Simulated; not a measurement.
**Question.** Name crystals whose computed values (r²SCAN (plane waves, PAW)) fall in these windows: ε∞ 3.6 to 5.0; B₀ by P(V) fit (GPa) 340 to 450.

**Answer.** 

| crystal | ε∞ | B₀ by P(V) fit (GPa) |
|---|---|---|
| BN, wurtzite | 4.46 | 390 |
| BN, P4_2/mnm (B on 4f, N on 4g) | 4.37 | 365 |
| BN, zinc blende | 4.46 | 391 |
Others may fit too.

None of the three is the usual form of BN at ambient conditions, which is layered and hexagonal. All cells were relaxed under the symmetry of their starts (and spin orders); stability against distortions was not tested throughout.

Potentials: the earlier of the program's two PAW sets. The files were generated under PBE; for other functionals the program regenerates the frozen cores, and for LDA and PBEsol the local potential too.
